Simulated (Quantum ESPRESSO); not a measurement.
Field gradients of Cs₂NaYBr₆ from a PBE PAW density (pw.x of a modified build of Quantum ESPRESSO, JTH datasets) with the all-electron reconstruction of Petrilli and co-workers. The input of pw.x:

```
&CONTROL
  calculation = 'scf'
  prefix = 'x'
  pseudo_dir = './pseudo'
  outdir = './out'
  tprnfor = .true.
/
&SYSTEM
  ibrav = 0
  nat = 10
  ntyp = 4
  ecutwfc = 60
  ecutrho = 240
  occupations = 'fixed'
  nbnd = 44
/
&ELECTRONS
  conv_thr = 1e-11
/
ATOMIC_SPECIES
Cs 132.905 Cs.GGA_PBE-JTH.UPF
Na 22.990 Na.GGA_PBE-JTH.UPF
Y 88.906 Y.GGA_PBE-JTH.UPF
Br 79.904 Br.GGA_PBE-JTH.UPF
CELL_PARAMETERS angstrom
    0.000000000000     5.755970000000     5.755970000000
    5.755970000000     0.000000000000     5.755970000000
    5.755970000000     5.755970000000     0.000000000000
ATOMIC_POSITIONS crystal
Cs     0.750000000000     0.750000000000     0.750000000000
Cs     0.250000000000     0.250000000000     0.250000000000
Na     0.500000000000     0.500000000000     0.500000000000
Y      0.000000000000     0.000000000000     0.000000000000
Br     0.760064653273     0.239935346727     0.239935346727
Br     0.239935346727     0.760064653273     0.760064653273
Br     0.239935346727     0.760064653273     0.239935346727
Br     0.760064653273     0.239935346727     0.760064653273
Br     0.239935346727     0.239935346727     0.760064653273
Br     0.760064653273     0.760064653273     0.239935346727
K_POINTS automatic
4 4 4 0 0 0
```
The cell was made here from a computed Materials Project entry: Br5 and its equivalents moved by 0.04 Å along (-1.00, 0.00, 0.00), space group kept. The parent is Cs2NaYBr6 in Fm-3m; whether this form has been observed was not checked. Stability against distortions was not tested. The run has no spin polarisation.

Vzz is the sum of three terms, each taken along its main axis: the smooth valence density, the ions (nucleus and frozen core) with the augmentation charges of all other spheres, and the all-electron minus smooth density in the atom's own sphere. The split hangs on the datasets.  Cores are frozen. Against all-electron runs on small test molecules, this scheme's |Vzz| missed by −5 % on Br.

| site | smooth valence density | ions and other spheres | own sphere | Vzz (a.u.) |
|---|---|---|---|---|
| Br (atoms 5, 6, 7, 8, 9, 10) | -0.174 | 0.197 | (withheld) | (withheld) |

Fill in the missing entries.


- Br (atoms 5, 6, 7, 8, 9, 10), own sphere: 0.923
- Br (atoms 5, 6, 7, 8, 9, 10), Vzz (a.u.): 0.946
